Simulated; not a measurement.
TiC with Nb replacing Ti: gradients before and after relaxing the atoms

Start: a supercell of TiC (rock salt type, Fm-3m) built from a structure deposited in the COD (the entry's cell lengths or inner coordinates differ somewhat from later room-temperature determinations), with all atoms left at the host's positions.

Space group Fm-3m (No. 225); a = 12.9558 Å.

| site | Wyckoff | site symmetry | x | y | z |
| --- | --- | --- | --- | --- | --- |
| Nb | 4a | m-3m | 0.0000 | 0.0000 | 0.0000 |
| Ti2 | 48h | m.m2 | 0.1667 | 0.1667 | 0.0000 |
| Ti5 | 32f | .3m | 0.3333 | 0.1667 | 0.1667 |
| Ti15 | 24e | 4m.m | 0.5000 | 0.5000 | 0.3333 |
| C28 | 32f | .3m | 0.1667 | 0.1667 | 0.1667 |
| C30 | 24e | 4m.m | 0.5000 | 0.5000 | 0.1667 |
| C32 | 48i | m.m2 | 0.5000 | 0.3333 | 0.3333 |
| C41 | 4b | m-3m | 0.5000 | 0.5000 | 0.5000 |

One atom of each set is listed; the run and its k-mesh use a cell of 54 atoms with edges of 9.16, 9.16, 9.16 Å.

Method: Kohn–Sham DFT, PBE, plane waves and PAW, scalar-relativistic, 420 eV cutoff, Γ-centred 3×3×3 k-points, Fermi–Dirac smearing 0.01 eV, cell charge +1.

The largest force at the start is 0.42 eV/Å. Relaxing the ions at fixed cell moves them by 0.021 Å at most (atom 30, C) and 0.009 Å rms.

| site | moved (Å) | first shell before | first shell after | V_zz before (10²¹ V/m²) | η before |
| --- | --- | --- | --- | --- | --- |
| Nb | 0.000 | 6 C at 2.16 Å | 6 C at 2.18 Å | 0.00 | – |
| Ti2 | 0.013 | 6 C at 2.16 Å | 6 C at 2.15–2.17 Å | 0.21 | 0.24 |
| Ti5 | 0.002 | 6 C at 2.16 Å | 6 C at 2.16 Å | -0.029 | 0.00 |
| Ti15 | 0.005 | 6 C at 2.16 Å | 6 C at 2.14–2.16 Å | 0.071 | 0.00 |
| C30 | 0.021 | 5 Ti at 2.16 Å, 1 Nb at 2.16 Å | 5 Ti at 2.14–2.17 Å, 1 Nb at 2.18 Å | -0.16 | 0.00 |
| C32 | 0.001 | 6 Ti at 2.16 Å | 6 Ti at 2.15–2.16 Å | 0.063 | 0.02 |

(1) How do the gradients change?

Results:

(1) 

```
site  V_zz after  η after  change of V_zz
  Nb        0.00        –            0.00
 Ti2        0.17     0.86           -0.04
 Ti5      -0.011     0.00           +0.02
Ti15       -0.24     0.00           -0.31
 C30       -0.21     0.00           -0.05
 C32       0.049     0.74           -0.01
```

The largest change of V_zz is on Ti15, from 0.071 to -0.24. Where |V_zz| stays above 0.1, η moves most on Ti2, from 0.24 to 0.86. V_zz changes sign on Ti15 (same axis). Other sites with |V_zz| of 0.02 or less aren't listed.

The run isn't spin-polarised, and a state with spin may lie lower. The defect repeats with the cell of 54 atoms, so it feels its images: sites between two images don't show the values beside a lone defect, and zeros or small values of η there can come from the images' arrangement. A uniform background compensates the cell's charge. The defect cell has no gap above 0.1 eV on its mesh, so the values can hang on the smearing and the k-mesh. Without spin–orbit coupling (the program notes it for Nb) the gradients can shift by some per cent, and by up to a factor of two, as the program warns. The cell keeps the host's lattice, where the PBE pressure is 6 GPa (in a charged cell this depends on the convention for the mean potential).
Before: The neighbours have not yet relaxed around the defect (largest force 0.42 eV/Å), so a real crystal will differ.
After: The relaxation keeps the site symmetry m-3m of the start, so the impurity can't leave its site; a distortion that would localise the partly filled state isn't explored.

Cost: of two timed runs behind this (inputs of 54 atoms), the shorter took 47 s of wall time and the longer 2.2 min, on one thread of Intel Xeon Platinum 8488C (Sapphire Rapids). Launch command: `dft run input.yaml --threads 1 --pin off --max-ram 3072MiB --backend cpu --events-out ev --progress --plain --runs-dir out`. The machines were shared, so the times are rough. The program was a development build.
